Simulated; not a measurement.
The end point of a relaxation of Fe. Method: PBEsol (plane waves to 420 eV, PAW, scalar-relativistic).

```xyz
2
Lattice="2.4287 0.0000 0.0000 -1.2144 2.1033 0.0000 0.0000 0.0000 3.8412" Properties=species:S:1:pos:R:3 pbc="T T T"
Fe     0.0000     1.4022     0.9603
Fe     1.2144     0.7011     2.8809
```

**Question.** Determine the symmetry and give the standard cell with its independent sites.

**Answer.** Space group P6₃/mmc (No. 194); a = b = 2.429 Å, c = 3.841 Å, α = β = 90.00°, γ = 120.00°

```csv
atom,site,symmetry,x,y,z
Fe,2c,-6m2,0.3333,0.6667,0.2500
```

This is the hcp (Mg type).

**Question.** Give the shortest distances between elements (the closest pairs, up to four, under 3.6 Å).

**Answer.** Fe–Fe 2.38 Å.

| Property | Value |
|---|---|
| Volume per atom | 9.81 Å³ |
| Band gap | zero (metallic) |
| Density of states at the Fermi level | about 1.1 states/eV/atom (0.05 eV Fermi–Dirac broadening, 22×22×12 k-mesh) |
| Magnetic moment | zero (the starting moments vanished) |

No spin polarisation in the result: the starting moments vanished. A magnetic state may lie lower.

The run could not lose the symmetry of its start; a randomly shaken copy of 4 atoms returns to this structure.

All atoms sit on sites fixed by symmetry, so only the cell could relax.

The relaxed structure has the type that Fe is known to take under pressure; here it was relaxed at zero pressure, from a generated start.
